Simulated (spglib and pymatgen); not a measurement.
# ZnS: one structure

ZnS: trigonal, a = 3.8079 Å, b = 3.8079 Å, c = 56.0408 Å, α = 90.00°, β = 90.00°, γ = 120.00°.

Task: Compute d for (-1 2 2) and (3 0 -1) and their interplanar angle.

Result: d(-1 2 2) = 1.900 Å, d(3 0 -1) = 1.099 Å, angle between normals 90.1°; both lie in the zone [-2 5 -6].

Task: Give the spacings of the planes (311) and (120) and the angle between them.

Result: d(311) = 0.915 Å, d(120) = 1.246 Å, angle between normals 27.0°; both lie in the zone [-2 1 5].

Task: Compute d for (-1 1 1) and (3 -2 -1) and their interplanar angle.

Result: d(-1 1 1) = 3.292 Å, d(3 -2 -1) = 1.246 Å, angle between normals 160.8°; both lie in the zone [1 2 -1].

Structure: Materials Project mp-556448, relaxed with DFT. Worked out with spglib and pymatgen to 0.01 Å.
